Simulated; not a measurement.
**AlH₃ at a changed volume: Quadrupolar parameters**

The cell is an entry of the Crystallography Open Database (COD), relaxed with PBE at fixed cell and then changed (volume scaled by 1.03, ions relaxed).

Space group Pnnm (No. 58); a = 5.4339, b = 7.4284, c = 5.8323 Å.

```csv
site,Wyckoff,site symmetry,x,y,z
Al1,2b,..2/m,0.0000,0.0000,0.5000
Al3,4g,..m,0.7890,0.0857,0.0000
H7,2d,..2/m,0.0000,0.5000,0.5000
H9,8h,1,0.7994,0.0839,0.2974
H17,4g,..m,0.0993,0.1380,0.0000
H21,4g,..m,0.6757,0.3008,0.0000
```

One atom of each set is listed.

Level of theory: DFT, PBE, plane waves and PAW, scalar-relativistic, 420 eV cutoff, Γ-centred 5×4×5 k-points, Fermi–Dirac smearing 0.02 eV.

C_Q = eQV_zz/h, which is 24.18 MHz for Q = 1 b and V_zz = 10²¹ V/m²; η = (V_xx − V_yy)/V_zz. ν_Q = 3|C_Q|/[2I(2I − 1)].

²⁷Al: I = 5/2, Q = 146.6 mb; 2H: I = 1, Q = 2.858 mb. Quadrupole moments are those of Pyykkö's year-2017 table.

```json
{"site": "Al1", "atoms": "2", "first shell": "6 H at 1.72–1.76 Å", "C_Q (MHz)": "3.73", "η": "0.27", "ν_Q (MHz)": "0.560"}
{"site": "Al3", "atoms": "4", "first shell": "6 H at 1.69–1.77 Å", "C_Q (MHz)": "-2.80", "η": "0.70", "ν_Q (MHz)": "0.420"}
{"site": "H7", "atoms": "2", "first shell": "2 Al at 1.69 Å, angle 180°", "C_Q (MHz)": "0.112", "η": "0.00", "ν_Q (MHz)": "0.168"}
{"site": "H9", "atoms": "8", "first shell": "2 Al at 1.72–1.74 Å, angle 135°; also 1 Al at 3.10 Å", "C_Q (MHz)": "0.080", "η": "0.22", "ν_Q (MHz)": "0.119"}
{"site": "H17", "atoms": "4", "first shell": "2 Al at 1.73–1.77 Å, angle 97°; also 2 Al at 3.14 Å", "C_Q (MHz)": "-0.041", "η": "0.81", "ν_Q (MHz)": "0.062"}
{"site": "H21", "atoms": "4", "first shell": "2 Al at 1.71–1.76 Å, angle 168°", "C_Q (MHz)": "0.096", "η": "0.02", "ν_Q (MHz)": "0.145"}
```

At H9 V_zz runs parallel to the line that joins its two neighbours (within 1°).

Time and hardware: the run behind this (24 atoms in its input) took 29 s of wall time on one thread of Intel Xeon Platinum 8488C (Sapphire Rapids), with a peak memory of 0.61 GiB. Launch command: `dft run input.yaml --threads 1 --pin off --max-ram 3072MiB --backend cpu --events-out ev --progress --plain --runs-dir out`. The host was shared, so the time is rough. The program was a development build.
